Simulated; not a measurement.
The cell of Mo₄Ru is invented: random cell by space group and Wyckoff sites (P4mm, No. 99). Lengths were set from tabulated atomic sizes, so they are only a guess.

```cif
data_structure
_symmetry_space_group_name_H-M 'P4mm'
_symmetry_Int_Tables_number 99
_cell_length_a 5.1078
_cell_length_b 5.1078
_cell_length_c 3.9409
_cell_angle_alpha 90.000
_cell_angle_beta 90.000
_cell_angle_gamma 90.000
_cell_volume 102.82
loop_
_atom_site_label
_atom_site_type_symbol
_atom_site_symmetry_multiplicity
_atom_site_Wyckoff_symbol
_atom_site_fract_x
_atom_site_fract_y
_atom_site_fract_z
_atom_site_occupancy
Mo1 Mo 4 d 0.74820 0.74820 0.32725 1
Ru1 Ru 1 a 0.00000 0.00000 0.95288 1
```

Computed with DFT PBE, scalar-relativistic, plane waves, PAW. Cutoff 420 eV, Gaussian smearing, Γ-centred meshes. Cell and atoms relax first on a coarse mesh and then on a finer one. In between, the cell is made exact in the group found at 0.06 Å. In metals the finer mesh still leaves noise of several meV/atom or more. The steps can't lower the symmetry of their start. No spin polarisation in the relaxation; trial moments died out in a coarse test.

A guess keeps its type if space group and coordination stay and the shape of the cell changes little (axis ratios within about 15 %, angles within 6°); the volume may change.

Task: Does it keep its structure type, or change into something else?

Result: It doesn't keep its type. The symmetry goes from P4mm (No. 99) to P4/mmm (No. 123). The volume per atom shrinks by 13.3 %, from 20.6 to 17.8 Å³. The shortest distance goes from 2.34 Å (Mo–Ru) to 2.53 Å (Mo–Mo). Counting neighbours within 15 % of an atom's shortest distance, the start has Mo 5, Ru 4 and the end Mo 6, Ru 10. In detail, at the end around Mo lie 2 Mo at 2.53 Å, 2 Ru at 2.64 Å, 2 Mo at 2.71 Å and 2 Mo at 3.21 Å; around Ru lie 8 Mo at 2.64 Å and 2 Ru at 2.71 Å.

```xyz
5
Lattice="5.7380 0.0000 0.0000 0.0000 5.7380 0.0000 0.0000 0.0000 2.7081" Properties=species:S:1:pos:R:3 pbc="T T T"
Mo    4.1354    4.1354    0.0000
Mo    1.6026    1.6026    0.0000
Mo    1.6026    4.1354    0.0000
Mo    4.1354    1.6026    0.0000
Ru    0.0000    0.0000    1.3540
```

Formation energies are uncorrected and refer to the elements' standard structures at the same level.

Task: At what energy does it end?

Result: +0.96 eV/atom. A positive value: parting into the elements would lower its energy.

The last run used an 8×8×14 mesh (in the run's order of axes) for its 5-atom cell and Gaussian smearing of 0.10 eV. Symmetry constrained the relaxation, so the result can be a saddle point. Another cell of Mo4Ru relaxed alike, in I4/m, lies 0.86 eV/atom lower, so this cell isn't the stable form at this level.

Wall-clock times with 5 atoms in the input, where recorded: PBE single point (2 runs), 2.6 to 11 s each; PBE cell relaxation (4 runs), 13 s to 3 min each. They ran on one thread of Intel Xeon 6975P-C (Granite Rapids). Launch command: `dft run input.yaml --threads 1 --pin off --max-ram 2560MiB --backend cpu --events-out ev --progress --plain --runs-dir out`. Each time covers all that its run computed. The hosts were shared, so the times are rough. The program was a development build.
